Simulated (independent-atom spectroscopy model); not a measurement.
Simulated: angle-resolved photoelectron peak ratio of a uniform film on a substrate, with effective attenuation lengths from TPP-2M inelastic mean free paths (nominal band gaps) corrected for elastic scattering by the single-scattering albedo, Dirac-Hartree-Slater cross sections, magic-angle geometry in the dipole approximation. Angles are from the surface normal. Film Ga₂O₃ (5.74 g/cm³) on GaAs (5.32 g/cm³), photon energy 1486.7 eV, peaks O 1s (film) and As 3p3/2 (substrate).

Attenuation lengths: 1.53 nm for the film peak in the film, 2.05 nm for the substrate peak in the film and 2.33 nm in the substrate.

Q: The model is R = R∞·[1 − exp(−d/(L_f cos θ))]/exp(−d/(L_s cos θ)), with L_f and L_s the lengths of the film and substrate peaks in the film, and R∞ = 1.779 the ratio of the two bulk signals. How thick is the film?

```
emission angle (°)  film/substrate ratio
                 0                  61.9
                10                  65.4
                20                  77.9
                30                   108
                40                   185
                45                   272
```

A: d = 7.3 nm. At normal emission 1 − exp(−d/L_f) = 0.992 and exp(−d/L_s) = 0.0285, which gives R ≈ 61.9.
